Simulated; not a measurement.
Input file for the program:

Input:
```yaml
crystal:
  lattice:
    - [3.8371820468, 0.0, 0.0]
    - [0.0, 3.8371820468, 0.0]
    - [0.0, 0.0, 3.8371820468]
  atoms:
    - { symbol: In, position: [0.0, 0.0, 0.0] }
    - { symbol: Ni, position: [0.5, 0.5, 0.0] }
    - { symbol: Ni, position: [0.0, 0.5, 0.5] }
    - { symbol: Ni, position: [0.5, 0.0, 0.5] }
    - { symbol: N, position: [0.5, 0.5, 0.5] }
kpoints:
  mp_grid: { grid: [11, 11, 11] }
  band_path:
    path:
      - [[0.0, 0.0, 0.0], [0.0, 0.5, 0.0], [0.5, 0.5, 0.0], [0.0, 0.0, 0.0], [0.5, 0.5, 0.5], [0.0, 0.5, 0.0]]  # Γ-X-M-Γ-R-X
      - [[0.5, 0.5, 0.5], [0.5, 0.5, 0.0]]  # R-M
    npoints: 18
hamiltonian:
  xc: r2scan
  pseudopotentials: { kind: paw }
scf:
  n_extra_bands: 10
  convergence: { dr2_threshold: 0.0000000001 }
  occupations: { method: gaussian, width: 0.05 }
checkpoint: { write: metal.run }
output:
  forces: true
  stress: true
  eigenvalues: true
  cutoff_correction: 700 eV
  dos:
    e_range: [-15.0, 12.0]
    de: 0.05
    nscf_kmesh: { grid: [16, 16, 16] }
    projected: { site_lists: { cell: [In, N, Ni] } }
```

Output (shortened):

```
Pseudopotential: In, paw, valence charge 13
Pseudopotential: Ni, paw, valence charge 18
Pseudopotential: N, paw, valence charge 5
Functional definition: r2SCAN
Crystal: 5 atoms, lattice volume = 56.499 Å³
Basis set: ecut = 500 eV, 1365 PW (Γ), exchange–correlation on 120×120×120 points (64 copies of the dense FFT grid, shifted against one another)
Bands: 46, of which v1, the nominal top of the filled ones, is band 36 counted from 1 (35 counted from 0)
Symmetry: 48 space group operations
Space group: Pm-3m (ITA 221), of the structure as read, at distance tolerance 3.8e-5 Å
k-points: 56 of 1331
SCF iter   1: F=—  HF=-23532.948371 eV  |F-HF|=—  |Δ(HF+E_count)|=         —  Δρ=2.93e-2  dr2=3.05e-1  dr2_τ=2.09e-1  ethr=1.77e-3  ⟨swp⟩=5.9  Hψ=9884  notcnv=0  defer=11
preconditioner: auto → Kerker (q_TF=auto, 2.841 Å⁻¹)
SCF iter   2: F=—  HF=-23533.208397 eV  |F-HF|=—  |Δ(HF+E_count)|=   2.60e-1  Δρ=1.30e-2  dr2=4.57e-2  dr2_τ=6.41e-3  ethr=4.23e-4  ⟨swp⟩=3.0  Hψ=5385  notcnv=0  defer=227
SCF iter   3: F=—  HF=-23533.200588 eV  |F-HF|=—  |Δ(HF+E_count)|=   7.81e-3  Δρ=1.01e-2  dr2=3.98e-2  dr2_τ=6.05e-4  ethr=6.35e-5  ⟨swp⟩=2.9  Hψ=4659  notcnv=0  defer=227
SCF iter   4: F=—  HF=-23533.195176 eV  |F-HF|=—  |Δ(HF+E_count)|=   5.41e-3  Δρ=2.55e-3  dr2=1.07e-3  dr2_τ=3.74e-4  ethr=5.53e-5  ⟨swp⟩=2.1  Hψ=3553  notcnv=0  defer=222
SCF iter   5: F=—  HF=-23533.195335 eV  |F-HF|=—  |Δ(HF+E_count)|=   1.59e-4  Δρ=1.65e-3  dr2=5.03e-4  dr2_τ=1.63e-5  ethr=1.48e-6  ⟨swp⟩=2.0  Hψ=4214  notcnv=0  defer=222
SCF iter   6: F=—  HF=-23533.195510 eV  |F-HF|=—  |Δ(HF+E_count)|=   1.74e-4  Δρ=4.30e-4  dr2=8.59e-5  dr2_τ=3.20e-6  ethr=6.98e-7  ⟨swp⟩=2.0  Hψ=3881  notcnv=0  defer=222
SCF iter   7: F=—  HF=-23533.195507 eV  |F-HF|=—  |Δ(HF+E_count)|=   3.11e-6  Δρ=1.96e-4  dr2=1.74e-5  dr2_τ=6.51e-8  ethr=1.19e-7  ⟨swp⟩=2.0  Hψ=3967  notcnv=0  defer=222
SCF iter   8: F=—  HF=-23533.195502 eV  |F-HF|=—  |Δ(HF+E_count)|=   4.29e-6  Δρ=2.18e-5  dr2=3.34e-7  dr2_τ=4.57e-9  ethr=2.42e-8  ⟨swp⟩=2.0  Hψ=3279  notcnv=0  defer=222
SCF iter  13: F=-23533.195502 eV  HF=-23533.195502 eV  |F-HF|=3.64e-12  |Δ(HF+E_count)|=    0.00e0  Δρ=8.25e-8  dr2=1.96e-12  dr2_τ=3.05e-14  ethr=1.00e-12  ⟨swp⟩=4.5  Hψ=9069  notcnv=0
SCF 1 converged in 13 iterations: F = -23533.195502 eV  dr2 = 1.96e-12
NSCF: frozen V_eff on 110 k-points
NSCF: frozen V_eff on 165 k-points
SCF converged after 13 iterations
Free energy (F): -23533.195502 eV
Harris-Foulkes:  -23533.195502 eV  (|F-HF|=3.64e-12)
Internal energy: -23533.193696 eV  (E = F + TS)
E sigma→0 (E₀):  -23533.194599 eV
Entropy (-TS):   -0.001806 eV (-0.361 meV/atom)
Estimated correction to a cutoff of 700 eV: -0.012653 eV
Fermi energy:    17.129497 eV
--- Per-component energies (eV) ---
  E_band       = -896.275577
  E_kinetic    = 1229.530673
  E_local      = -12464.260030  (includes V_loc(G=0)·N_el)
  E_nonlocal   = 2354.433461
  E_hartree    = 5266.927008
  E_xc         = -496.444296
  E_vxc        = -540.748129  (∫ρ·V_xc dr)
  E_paw        = -9263.787569  (= ΣΔE_a)
  E_vpaw       = -2046.751337  (= ΣTr[D̂ρ^β])
  E_aug_tail   = 0.000777  (compensation charges beyond the density's cutoff)
  E_vtau       = 37.665160  (kinetic-family band-sum trace: ∫τ·v_τ [+ j·A + Jᵃ·Aᵃ] dr)
  E_ewald      = -10159.629495
  E_core_change = 0.035775  (= ΣΔE_core)
  E_smearing   = -0.001806  (= −TS)
  E_closure    =  0.000000  (closes the sum)
  Σ components = -23533.195502   (vs F -23533.195502, Δ=0.00e0)
  [band-id]    e_kinetic+e_local+e_nonlocal+2·e_hartree+e_vxc+e_vpaw+e_augmentation_tail+e_vtau = -896.275408   (vs E_band -896.275577, Δ=1.69e-4)
--- Forces (eV/Å), atoms counted from 1 ---
  atom   1  In     0.00000000     0.00000000     0.00000000
  atom   2  Ni     0.00000000     0.00000000     0.00000000
  atom   3  Ni     0.00000000     0.00000000     0.00000000
  atom   4  Ni     0.00000000     0.00000000     0.00000000
  atom   5  N      0.00000000     0.00000000     0.00000000
  max |Σ_I F_I| component: 0.0 eV/Å
--- Stress (GPa, compression-positive) ---
       -0.015177       0.000000       0.000000
        0.000000      -0.015177       0.000000
        0.000000       0.000000      -0.015177
  P = ⅓ Tr σ = -0.0152 GPa (-0.152 kbar)
--- Band table (eV; the first three rows and the last of 56) ---
  k-point 0: bands = ["-89.7820", "-89.7711", "-89.7711", "-49.0552", "-49.0552", "-49.0552", "-48.5685", "-48.5685", "-48.5685", "-48.5620", "-48.5620", "-48.5620", "-0.9489", "1.6306", "1.6306", "1.7341", "1.7341", "1.7341", "7.8383", "11.7396", "11.7396", …
  k-point 1: bands = ["-89.7818", "-89.7713", "-89.7712", "-49.0551", "-49.0551", "-49.0551", "-48.5687", "-48.5684", "-48.5684", "-48.5622", "-48.5622", "-48.5620", "-0.9147", "1.6329", "1.6420", "1.7328", "1.7328", "1.7349", "7.8715", "11.5306", "11.7065", …
  k-point 2: bands = ["-89.7813", "-89.7719", "-89.7712", "-49.0549", "-49.0549", "-49.0548", "-48.5693", "-48.5681", "-48.5681", "-48.5627", "-48.5627", "-48.5622", "-0.8205", "1.6392", "1.6726", "1.7292", "1.7292", "1.7370", "7.9469", "11.0949", "11.6243", …
  k-point 55: bands = ["-89.7749", "-89.7747", "-89.7747", "-49.1106", "-49.0250", "-49.0250", "-48.5916", "-48.5914", "-48.5914", "-48.5418", "-48.5418", "-48.5416", "0.3770", "1.6299", "1.6299", "1.6415", "1.8574", "1.8574", "9.1974", "9.2191", "9.2191", …
```

Cost: very roughly 110 core-seconds on shared cores.

The workflow started from a Materials Project entry (that database holds measured and hypothetical structures alike); the Crystallography Open Database copy checked does not list it. Its standing as an ambient phase is unchecked. The r²SCAN relaxation kept the symmetry of its start; its stability against distortions is not shown here. No spin polarisation was allowed. Scalar-relativistic: spin–orbit coupling is off unless named, which matters more the heavier the elements.

Potentials: the later of the program's two PAW sets.

The program is a plane-wave DFT code.
